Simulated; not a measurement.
# Strain and the gap of RbCaI3 (cubic perovskite)

RbCaI3 built on the cubic perovskite prototype, relaxed with r2SCAN. Space group Pm-3m (No. 221), cubic; a = 6.152 Å in the conventional setting, 46.56 Å³ an atom. Around Rb lie 12 I at 4.35 Å; around Ca lie 6 I at 3.08 Å; around I lie 2 Ca at 3.08 Å and 4 Rb at 4.35 Å.

The axes x, y and z are those of this cell:
```xyz
5
Lattice="6.1516 0.0000 0.0000 0.0000 6.1516 0.0000 0.0000 0.0000 6.1516" Properties=species:S:1:pos:R:3 pbc="T T T"
Rb    0.0000    0.0000    0.0000
Ca    3.0758    3.0758    3.0758
I     3.0758    3.0758    0.0000
I     3.0758    0.0000    3.0758
I     0.0000    3.0758    3.0758
```

Unstrained: PBE gives an indirect gap of 3.460 eV, from R to Γ; the least direct gap is 3.772 eV at Γ. With r2SCAN the valence top lies at R and the conduction bottom at Γ, 4.090 eV higher; the smallest vertical gap, at Γ, is 4.418 eV. The HSE06 gap is indirect, 4.408 eV (R to Γ), below the direct gap of 4.745 eV at Γ. Meshes: PBE 4×4×4, r2SCAN 4×4×4, HSE06 2×2×2. Strains are changes of length per length. After each strain the atoms were relaxed again with r2SCAN within the symmetry that the strain leaves, so tilts or polar shifts that break it weren't tested; points keep the names that they have in the unstrained zone. The cell comes from a prototype generator: it can be a known phase or a hypothetical one. Spin polarisation is off.

Changes of the least gap in eV (an overlap counts as a negative gap):
```json
{"strain": "uniaxial +2.0 % along x", "volume change (%)": "+2.0", "space group": "P4/mmm", "PBE": "-0.047", "r2SCAN": "-0.041", "HSE06": "-0.047", "energy rise, r2SCAN (meV/atom)": "2.0"}
{"strain": "epitaxial -4.0 % in the xy plane, free normal strain +1.63 %", "volume change (%)": "-6.3", "space group": "P4/mmm", "PBE": "-0.058", "r2SCAN": "-0.077", "HSE06": "-0.068", "energy rise, r2SCAN (meV/atom)": "22.3"}
{"strain": "epitaxial -5.0 % in the xy plane, free normal strain +2.08 %", "volume change (%)": "-7.9", "space group": "P4/mmm", "PBE": "-0.086", "r2SCAN": "-0.109", "HSE06": "-0.099", "energy rise, r2SCAN (meV/atom)": "36.3"}
{"strain": "isotropic +5.0 % on every length", "volume change (%)": "+15.8", "space group": "Pm-3m", "PBE": "-0.213", "r2SCAN": "-0.164", "HSE06": "-0.213", "energy rise, r2SCAN (meV/atom)": "45.9"}
```

Uniaxial +2.0 % along x, other directions held. HSE06: the gap goes from 4.408 to 4.361 eV (-0.047 eV). Stress change with r2SCAN, compression positive: xx -0.66, yy -0.13, zz -0.13 GPa.

Epitaxial -4.0 % in the xy plane, free normal strain +1.63 %. HSE06: the gap goes from 4.408 to 4.340 eV (-0.068 eV). Stress change with r2SCAN, compression positive: xx +2.11, yy +2.11, zz 0.00 GPa.

Epitaxial -5.0 % in the xy plane, free normal strain +2.08 %. HSE06: the gap goes from 4.408 to 4.309 eV (-0.099 eV). Stress change with r2SCAN, compression positive: xx +2.82, yy +2.82, zz 0.00 GPa.

Isotropic +5.0 % on every length. HSE06: the gap goes from 4.408 to 4.195 eV (-0.213 eV). Stress change with r2SCAN, compression positive: xx -1.76, yy -1.76, zz -1.76 GPa. For HSE06, dE_g/d ln V = -1.5 eV over this step.

No spin-orbit coupling is included; it can move band edges with weight on the heavy atoms by tenths of an eV.

The meshes of the hybrids are coarse, so their gaps aren't converged to the digits shown.

Wall time of the runs with 5 atoms in the input: PBE single point (5 runs), 8.1 to 15 s each; r2SCAN single point (5 runs), 15 to 28 s each; HSE06 single point (5 runs), 74 to 95 s each. They ran on 2 threads (processor not recorded). Launch command: `dft run input.yaml --threads 2 --pin off --max-ram 2211MiB --backend cpu --events-out ev --progress --plain --runs-dir out`. Each time covers all that its run computed. The program was a development build.
